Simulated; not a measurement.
Input:

Input:
```yaml
crystal:
  lattice:
    - [6.8634591988, 0.0, 0.0]
    - [-3.4317295994, 5.943930024, 0.0]
    - [0.0, 0.0, 4.2106]
  atoms:
    - { symbol: Y, position: [0.0, 0.66407, 0.0] }
    - { symbol: Y, position: [0.66407, 0.0, 0.0] }
    - { symbol: Y, position: [0.33593, 0.33593, 0.0] }
    - { symbol: Si, position: [0.6666666667, 0.3333333333, 0.5] }
    - { symbol: Si, position: [0.3333333333, 0.6666666667, 0.5] }
    - { symbol: Si, position: [0.0, 0.31773, 0.5] }
    - { symbol: Si, position: [0.31773, 0.0, 0.5] }
    - { symbol: Si, position: [0.68227, 0.68227, 0.5] }
kpoints:
  mp_grid: { grid: [4, 4, 6] }
basis: { xc_grid: 2 }
hamiltonian:
  xc: pbe
  pseudopotentials: { paw: { folder: ./paw }, kind: paw }
scf:
  occupations: { method: gaussian, width: 0.05 }
relax:
  f_tol: 0.02
  max_steps: 150
  cell: {}
output: { eigenvalues: true }
```

Output (shortened):

```
Pseudopotential: Y, paw, valence charge 11
Pseudopotential: Si, paw, valence charge 4
Functional definition: PBE
Crystal: 8 atoms, lattice volume = 171.775 Å³
Basis set: ecut = 420 eV, 3291 PW (Γ), exchange–correlation on 96×96×60 points (8 copies of the dense FFT grid, shifted against one another)
Bands: 35, of which v1, the nominal top of the filled ones, is band 27 counted from 1 (26 counted from 0)
Symmetry: 12 space group operations
Space group: P-62m (ITA 189), of the structure as read, at distance tolerance 5.6e-5 Å
k-points: 16 of 96 (time reversal used)
SCF 1 converged in 8 iterations: F = -14730.193658 eV  dr2 = 1.15e-8
relax step   1: F+E_penalty+E_count = -14730.19365772 eV  Δ(F+E_penalty+E_count) = +0.000e0 eV  max|allowed force component| = 6.653e-1 eV/Å  Δτ_max = 0.0000 Å  P = -3.731 GPa  Ω = 171.775 Å³  (8 SCF iters, dr2 threshold 1.00e-7 eV, accepted)
Crystal: 8 atoms, lattice volume = 150.852 Å³
Basis set: ecut = 420 eV, 2917 PW (Γ), exchange–correlation on 96×96×60 points (8 copies of the dense FFT grid, shifted against one another)
SCF 2 converged in 6 iterations: F = -14730.430862 eV  dr2 = 1.97e-7
relax step   2: F+E_penalty+E_count = -14730.43086158 eV  Δ(F+E_penalty+E_count) = -2.372e-1 eV  max|allowed force component| = 3.737e-1 eV/Å  Δτ_max = 0.1983 Å  P = +5.719 GPa  Ω = 150.852 Å³  energy of the carried Pulay correction = +5.723e-4 eV  (6 SCF …
Crystal: 8 atoms, lattice volume = 158.730 Å³
Basis set: ecut = 420 eV, 3073 PW (Γ), exchange–correlation on 96×96×60 points (8 copies of the dense FFT grid, shifted against one another)
SCF 3 converged in 6 iterations: F = -14730.606894 eV  dr2 = 4.61e-8
relax step   3: F+E_penalty+E_count = -14730.60689410 eV  Δ(F+E_penalty+E_count) = -1.760e-1 eV  max|allowed force component| = 2.380e-1 eV/Å  Δτ_max = 0.0235 Å  P = +0.499 GPa  Ω = 158.730 Å³  energy of the carried Pulay correction = +3.483e-4 eV  (6 SCF …
Crystal: 8 atoms, lattice volume = 159.842 Å³
Basis set: ecut = 420 eV, 3133 PW (Γ), exchange–correlation on 96×96×60 points (8 copies of the dense FFT grid, shifted against one another)
SCF 4 converged in 5 iterations: F = -14730.620900 eV  dr2 = 9.63e-8
relax step   4: F+E_penalty+E_count = -14730.62090012 eV  Δ(F+E_penalty+E_count) = -1.401e-2 eV  max|allowed force component| = 5.594e-2 eV/Å  Δτ_max = 0.0456 Å  P = -0.581 GPa  Ω = 159.842 Å³  energy of the carried Pulay correction = +3.175e-4 eV  (5 SCF …
Crystal: 8 atoms, lattice volume = 158.490 Å³
Basis set: ecut = 420 eV, 3061 PW (Γ), exchange–correlation on 96×96×60 points (8 copies of the dense FFT grid, shifted against one another)
SCF 5 converged in 5 iterations: F = -14730.639206 eV  dr2 = 1.20e-7
relax step   5: F+E_penalty+E_count = -14730.63920568 eV  Δ(F+E_penalty+E_count) = -1.831e-2 eV  max|allowed force component| = 5.857e-2 eV/Å  Δτ_max = 0.0364 Å  P = -0.162 GPa  Ω = 158.490 Å³  energy of the carried Pulay correction = +3.549e-4 eV  (5 SCF …
Crystal: 8 atoms, lattice volume = 155.839 Å³
Basis set: ecut = 420 eV, 2991 PW (Γ), exchange–correlation on 96×96×60 points (8 copies of the dense FFT grid, shifted against one another)
SCF 6 converged in 6 iterations: F = -14730.624076 eV  dr2 = 2.29e-8
relax step   6: F+E_penalty+E_count = -14730.62407634 eV  Δ(F+E_penalty+E_count) = +1.513e-2 eV  max|allowed force component| = 9.446e-2 eV/Å  Δτ_max = 0.1145 Å  P = +0.366 GPa  Ω = 155.839 Å³  energy of the carried Pulay correction = +4.293e-4 eV  (6 SCF …
Crystal: 8 atoms, lattice volume = 157.612 Å³
Basis set: ecut = 420 eV, 3015 PW (Γ), exchange–correlation on 96×96×60 points (8 copies of the dense FFT grid, shifted against one another)
SCF 7 converged in 8 iterations: F = -14730.645729 eV  dr2 = 3.08e-11
relax step   7: F+E_penalty+E_count = -14730.64572875 eV  Δ(F+E_penalty+E_count) = -6.523e-3 eV  max|allowed force component| = 6.143e-3 eV/Å  Δτ_max = 0.0394 Å  P = -0.033 GPa  Ω = 157.612 Å³  energy of the carried Pulay correction = +3.794e-4 eV  (8 SCF iters, accepted)
Crystal: 8 atoms, lattice volume = 157.494 Å³
SCF 8 converged in 5 iterations: F = -14730.645815 eV  dr2 = 3.05e-10
relax step   8: F+E_penalty+E_count = -14730.64581518 eV  Δ(F+E_penalty+E_count) = -8.643e-5 eV  max|allowed force component| = 1.867e-3 eV/Å  Δτ_max = 0.0043 Å  P = +0.000 GPa  Ω = 157.494 Å³  energy of the carried Pulay correction = +3.827e-4 eV  (5 SCF …
Crystal: 8 atoms, lattice volume = 157.494 Å³
Basis set: ecut = 420 eV, 3015 PW (Γ), exchange–correlation on 90×90×60 points (8 copies of the dense FFT grid, shifted against one another)
SCF 9 converged in 5 iterations: F = -14730.645354 eV  dr2 = 3.93e-12
relax step   9: F+E_penalty+E_count = -14730.64535386 eV  Δ(F+E_penalty+E_count) = +4.613e-4 eV  max|allowed force component| = 1.840e-3 eV/Å  Δτ_max = 0.0000 Å  P = +0.003 GPa  Ω = 157.494 Å³  stress off target by 5.48e-3 GPa  SCF on the basis re-selected at …
SCF converged after 5 iterations
Stability not checked: this state was not tested for a lower state beside it, because too few of the mixer's solves of this state at the end of the SCF gave a …
Free energy (F): -14730.645354 eV
Harris-Foulkes:  -14730.645354 eV  (|F-HF|=5.46e-12)
Internal energy: -14730.637276 eV  (E = F + TS)
E sigma→0 (E₀):  -14730.641315 eV
Entropy (-TS):   -0.008078 eV (-1.010 meV/atom)
Fermi energy:    10.737487 eV
--- Per-component energies (eV) ---
  E_band       = -216.206389
  E_kinetic    = 1159.150860
  E_local      = -1772.909519  (includes V_loc(G=0)·N_el)
  E_nonlocal   = 191.110453
  E_hartree    = 595.807307
  E_xc         = -824.940027
  E_vxc        = -864.474935  (∫ρ·V_xc dr)
  E_paw        = -11003.590135  (= ΣΔE_a)
  E_vpaw       = -120.698092  (= ΣTr[D̂ρ^β])
  E_aug_tail   = 0.000254  (compensation charges beyond the density's cutoff)
  E_ewald      = -3075.266468
  E_smearing   = -0.008078  (= −TS)
  E_closure    =  0.000000  (closes the sum)
  Σ components = -14730.645354   (vs F -14730.645354, Δ=0.00e0)
--- Forces (eV/Å), atoms counted from 1 ---
  atom   1  Y      0.00082023    -0.00142067     0.00000000
  atom   2  Y     -0.00164045     0.00000000     0.00000000
  atom   3  Y      0.00082023     0.00142067     0.00000000
  atom   4  Si     0.00000000     0.00000000     0.00000000
  atom   5  Si     0.00000000     0.00000000     0.00000000
  atom   6  Si    -0.00091976     0.00159307     0.00000000
  atom   7  Si     0.00183952     0.00000000     0.00000000
  atom   8  Si    -0.00091976    -0.00159307     0.00000000
  max |Σ_I F_I| component: 1.44e-17 eV/Å
--- Stress (GPa, compression-positive) ---
        0.005484       0.000000       0.000000
        0.000000       0.005484       0.000000
        0.000000       0.000000      -0.002694
  P = ⅓ Tr σ = 0.0028 GPa (0.028 kbar)
--- Band table (eV; the first three rows and the last of 16) ---
  k-point 0: bands = ["-31.5829", "-31.5544", "-31.5544", "-11.7777", "-11.7137", "-11.7137", "-11.6897", "-11.6474", "-11.6270", "-11.6270", "-11.4906", "-11.4906", "-0.6907", "2.6943", "2.9513", "2.9513", "4.6825", "5.2843", "5.2843", "8.6466", "8.6648", …
  k-point 1: bands = ["-31.5819", "-31.5535", "-31.5535", "-11.7717", "-11.7243", "-11.7087", "-11.7087", "-11.6511", "-11.6511", "-11.6436", "-11.4884", "-11.4884", "-0.4778", "2.6077", "2.9047", "2.9047", "4.6591", "5.5537", "5.5537", "7.2460", "8.5224", …
  k-point 2: bands = ["-31.5800", "-31.5518", "-31.5518", "-11.7921", "-11.7596", "-11.6992", "-11.6992", "-11.6982", "-11.6982", "-11.6360", "-11.4841", "-11.4841", "0.0122", "2.4392", "2.8100", "2.8100", "4.6118", "5.8144", "6.1767", "6.1767", "8.3804", …
  k-point 15: bands = ["-31.5679", "-31.5590", "-31.5541", "-11.7826", "-11.7613", "-11.7501", "-11.7369", "-11.7232", "-11.6347", "-11.5674", "-11.5358", "-11.5166", "0.7256", "1.1957", "1.9894", "4.4495", "5.3413", "6.1746", "6.9920", "7.1256", "7.2699", …
--- Relaxed structure (8 steps of the walk, 7 accepted, 1 SCFs on fresh bases) ---
  F+E_penalty+E_count = -14730.64535386 eV   max|allowed force component| = 1.840e-3 eV/Å   (the final SCF, on the basis selected at the relaxed cell)
  cell:  # Å, volume = 157.4939 Å³
    - [6.581891064764513, 0.0, 5.593243931970219e-18]
    - [-3.2909455323822563, 5.700084867027876, -2.796621965985111e-18]
    - [3.431347403371907e-18, 0.0, 4.197895647423959]
  atoms:
    - { symbol: Y, position: [1.1102230246251565e-16, 0.6473262838012994, -2.525107711105292e-19] }
    - { symbol: Y, position: [0.6473262838012992, 8.481829499509109e-19, 5.050215422210588e-19] }
    - { symbol: Y, position: [0.3526737161987008, 0.3526737161987008, -2.5251077111052994e-19] }
    - { symbol: Si, position: [0.6666666666666667, 0.3333333333333333, 0.5] }
    - { symbol: Si, position: [0.33333333333333337, 0.6666666666666669, 0.5] }
    - { symbol: Si, position: [-2.6066576988346686e-19, 0.2680634635681933, 0.5] }
    - { symbol: Si, position: [0.2680634635681933, 8.481829499509112e-19, 0.5] }
    - { symbol: Si, position: [0.7319365364318068, 0.7319365364318068, 0.5] }
```

Cost: about 80 core-seconds (a rough figure) on shared cores.

The start of the workflow was typed in or built on a structure type; neither database checked (COD, Materials Project) lists it. Its standing as an ambient phase is unchecked. The cell was relaxed with PBE under the symmetry of its start; whether a distortion lowers the energy is not shown. The run is not spin-polarised. Scalar-relativistic: spin–orbit coupling is off unless named, which matters more the heavier the elements.

Potentials: the earlier of the program's two PAW sets.

The program is a plane-wave DFT code.
